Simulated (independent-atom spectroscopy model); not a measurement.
## X-ray fluorescence of CrRh₃

Material: CrRh₃, density 10.998 g/cm³ (from a DFT-relaxed cell). Calculated with the Sherman equation for a thick sample under monochromatic light: primary fluorescence only, ideal detector. Only a fixed set of main lines is modelled (Kα, Kβ; from Sc Lℓ, Lη, Lα, Lβ1-4,6,15, Lγ1-3; from Gd Mα and Mβ, which are rough), and Siegbahn partners within 80 eV are merged at their weighted mean. Lines under 1 keV or 0.3 % are left out.

Conditions: 59.54 keV photons, incidence 45°, take-off 45° from the surface.

| energy (keV) | assignment | relative intensity | depth (μm) |
| --- | --- | --- | --- |
| 20.074 | Rh Kα2 | 52.0 | 30 |
| 20.216 | Rh Kα1 | 100.0 | 31 |
| 22.715 | Rh Kβ1,3 | 33.9 | 39 |
| 23.172 | Rh Kβ2 | 5.8 | 41 |

The depth is the 1/e sampling depth of each line in this geometry.

No peak is listed for Cr: its lines are not excited, lie outside the range or fall under the cut.
